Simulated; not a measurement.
A starting guess for PtW in a hypothetical rocksalt structure:

```
CELL_PARAMETERS angstrom
      0.00000     2.48990     2.48990
      2.48990     0.00000     2.48990
      2.48990     2.48990     0.00000
ATOMIC_POSITIONS crystal
  Pt 0.00000 0.00000 0.00000
  W  0.50000 0.50000 0.50000
```

### Question
What pressure does plane-wave PAW PBEsol find here?

### Answer
42.8 GPa.

### Question
Cell and atoms are relaxed under the start's symmetry. What changes?

### Answer
The volume grows by 14.0 % and the energy changes by -255 meV/atom; space group Fm-3m. Structure at the end of this first relaxation, on an 11×11×11 k-mesh:
```
CELL_PARAMETERS angstrom
      0.00000     2.60079     2.60079
      2.60079     0.00000     2.60079
      2.60079     2.60079     0.00000
ATOMIC_POSITIONS crystal
  Pt 0.00000 0.00000 0.00000
  W  0.50000 0.50000 0.50000
```

The start of the workflow was typed in or built on a structure type; neither database checked (COD, Materials Project) lists it. The PBEsol relaxation kept the symmetry of its start; its stability against distortions is not shown here. The run is not spin-polarised. Its formation energy is positive at this level, so this structure is unstable against separation into the elements and is not the ground state of PtW. Scalar-relativistic: spin–orbit coupling is off unless named, which matters more the heavier the elements.

Potentials: the earlier of the program's two PAW sets. The files were generated under PBE; for other functionals the program regenerates the frozen cores, and for LDA and PBEsol the local potential too.
